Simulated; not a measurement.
SrHfO$_{3}$:
Space group P4mm (No. 99); a = b = 4.0583 Å, c = 4.1017 Å, α = β = γ = 90.00°

| atom | site | symmetry | x | y | z |
|---|---|---|---|---|---|
| Sr | 1b | 4mm | 0.5000 | 0.5000 | 0.5390 |
| Hf | 1a | 4mm | 0.0000 | 0.0000 | 0.9996 |
| O | 2c | 2mm. | 0.0000 | 0.5000 | 0.9602 |
| O | 1a | 4mm | 0.0000 | 0.0000 | 0.4851 |

This is the LDA-relaxed structure.

Question: All from LDA in a plane-wave PAW code, unless another level is named. Give the Born charges (a third of the trace).

Answer: Sr +2.56, Hf +5.66, O -2.76 to -2.71 e.

Question: What about the static dielectric constant ε0 (ions relaxed, cell fixed)?

Answer: 128 (xx = yy), 38.4 (zz).

Question: Predict the largest static χ(2) component.

Answer: 2.2 pm/V.

The first step of the workflow began from a Materials Project structure, measured or hypothetical; the Crystallography Open Database copy checked does not list it. COD files the formula under space group No. 62, 63, 221, so this cell is another polymorph or a model. Its standing as an ambient phase is unchecked. The cell was relaxed with LDA under the symmetry of its start. At this level the phase is dynamically unstable (imaginary phonons). No spin polarisation was allowed. Spin–orbit coupling is left out wherever it is not named.

Potentials: the later of the program's two PAW sets.
